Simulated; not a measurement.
ZnF2:
```
CELL_PARAMETERS angstrom
      4.70266     0.00000     0.00000
      0.00000     4.70266     0.00000
      0.00000     0.00000     3.12760
ATOMIC_POSITIONS crystal
  Zn 0.00000 0.00000 0.00000
  Zn 0.50000 0.50000 0.50000
  F  0.30318 0.30318 0.00000
  F  0.19682 0.80318 0.50000
  F  0.69682 0.69682 0.00000
  F  0.80318 0.19682 0.50000
```

Relaxed with r²SCAN.

**Question.** Give the Bader charges and volumes of the independent atoms from the unnamed program at the r²SCAN level (PAW).

**Answer.** 

```tsv
atom	Bader charge (e)	Bader volume (Å³)
Zn1	+1.53	8.6
F3	-0.77	13.0
```

Space group P4_2/mnm (rutile). The r²SCAN relaxation kept the symmetry of its start.

Potentials: the later of the program's two PAW sets.
